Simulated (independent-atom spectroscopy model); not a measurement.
**Microprobe k-ratios of GdGeRh**

Material: GdGeRh, density 9.648 g/cm³ (from a DFT-relaxed cell). Simulated microprobe data: single-scattering Monte Carlo (8000 tracks, Dirac elastic cross sections, Joy-Luo stopping), k-ratios against notional pure-element standards, absorption on the way out, no fluorescence or Coster-Kronig feeding. H to Be give no line.

Input settings:

```yaml
task: "epma"
elements: ["Gd", "Ge", "Rh"]
counts: [1, 1, 1]
density: 9.648   # g/cm^3
beam_energy: 25.0   # keV
take_off_angle: 52.5   # deg
```

Beam 25 keV at normal incidence, take-off angle 52.5°.

| line | mass share (%) | k-ratio | k / mass fraction | escaping fraction | mean depth (nm) |
| --- | --- | --- | --- | --- | --- |
| Gd Lα | 47.3 | 0.441 | 0.93 | 0.89 | 360 |
| Ge Lα | 21.8 | 0.158 | 0.72 | 0.38 | 440 |
| Rh Lα | 30.9 | 0.244 | 0.79 | 0.58 | 410 |

Run: 1.3 s of CPU time on 1 thread of Intel(R) Xeon(R) Processor @ 2.60GHz (shared host), peak memory 0.87 GiB. The time includes the standards where they had not yet been cached.
